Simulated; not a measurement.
BiClO in space group P4/nmm (No. 129; Bi on 2c, Cl on 2c, O on 2b), DFT-PBE with PAW potentials. The conduction-band minimum lies at Z, with 1 equivalent valley. Second derivatives d²E/dk² of the lowest band at one valley (eV·Å²), along Cartesian directions:

| direction | d²E/dk² |
|---|---|
| [100] | 27.47 |
| [010] | 27.47 |
| [001] | 3.958 |
| [110] | 27.47 |
| [101] | 15.72 |
| [011] | 15.72 |

Problem. Find the principal effective masses, the density-of-states mass and the conductivity mass.

Solution. Off-diagonal terms follow from H_xy = H[110] − (H_xx + H_yy)/2, and m*/mₑ = 7.620 eV·Å² over each eigenvalue: 0.28, 0.28, 1.9. One valley's DOS mass (m₁m₂m₃)^(1/3) = 0.53, conductivity mass 3/(Σ 1/mᵢ) = 0.39 mₑ.

Problem. What effective density of states Nc follows at 300 K for parabolic valleys?

Solution. Nc = 2.509e19 × 1 × (0.53)^(3/2) ≈ 9.7e18 cm⁻³.

The workflow started from an entry of the Crystallography Open Database (COD, 293 K). Its standing as an ambient phase is unchecked. The cell was relaxed with PBE under the symmetry of its start; whether a distortion lowers the energy is not shown. A crystal of weakly bound layers computed without a dispersion correction: the cell and the soft elastic constants depend strongly on that. Spin–orbit coupling is left out wherever it is not named.

Potentials: the later of the program's two PAW sets.

Edges and masses are those of Kohn–Sham bands, whose gap is no quasiparticle gap.
